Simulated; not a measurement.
TiSe2 (CdI2 type), relaxed with r²SCAN (plane waves, PAW): a = 3.560 Å, b = 3.560 Å, c = 6.318 Å, α = 90.00°, β = 90.00°, γ = 120.00°.

* **ΔH_f (eV/atom)**: -1.30

The same phase is relaxed and computed with r²SCAN+D4 in the same code. What are the cell and these values now?

a = b = 3.547 Å, c = 6.150 Å, α = β = 90.00°, γ = 120.00°.

ΔH_f (eV/atom): -1.31

Weakly bound layers, chains or molecules computed without a dispersion correction, so cells and soft constants are ill determined: TiSe2, CdI2 type with r²SCAN. All cells were relaxed under the symmetry of their starts (and spin orders); stability against distortions was not tested throughout. Rows with no word on spin ran without spin polarisation. Scalar-relativistic: spin–orbit coupling is off unless named, which matters more the heavier the elements.

Potentials: the later of the program's two PAW sets.

The program is a plane-wave DFT code.

Formation energies count from the lowest solids of the elements computed at the same level, not from gases.
